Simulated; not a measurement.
W₂CS₂:
```
CELL_PARAMETERS angstrom
      3.09499     0.00000     0.00000
     -1.54750     2.68034     0.00000
      0.00000     0.00000    38.00000
ATOMIC_POSITIONS crystal
  S  0.33333 0.66667 0.42284
  W  0.66667 0.33333 0.46507
  C  0.00000 0.00000 0.50102
  W  0.33333 0.66667 0.53418
  S  0.00000 0.00000 0.57716
```
Free-standing layer in the xy plane with vacuum along z and no interaction between images.

Relaxed with PBE. Special points in fractions of this cell's reciprocal vectors: Γ (0.000, 0.000, 0.000); M (0.500, 0.000, 0.000); K (0.333, 0.333, 0.000).

### Question
List the band energies nearest the Fermi level at these points for the unnamed program at the PBE level (PAW).

### Answer
In eV from the Fermi level; about four levels below and three above (degenerate sets whole), none deeper than 8.9 eV; points with the same levels are listed once.

| k | below | above |
|---|---|---|
| Γ | -1.85 -1.85 -1.70 -0.59 -0.59 | 1.24 1.38 1.38 |
| M | -3.13 -2.62 -1.87 -0.41 | 2.00 2.26 2.58 |
| K | -4.63 -4.41 -3.56 -0.78 | 0.57 0.57 1.28 |

Space group P3m1 (M2XT2 MXene (mixed sites)-type). The layer was typed in or built on a layer type; whether it exists free-standing was not checked. Symmetry was held in the PBE relaxation; whether a distortion lowers the energy is not shown. The run is not spin-polarised. Scalar-relativistic: spin–orbit coupling is off unless named, which matters more the heavier the elements.

Potentials: the later of the program's two PAW sets.
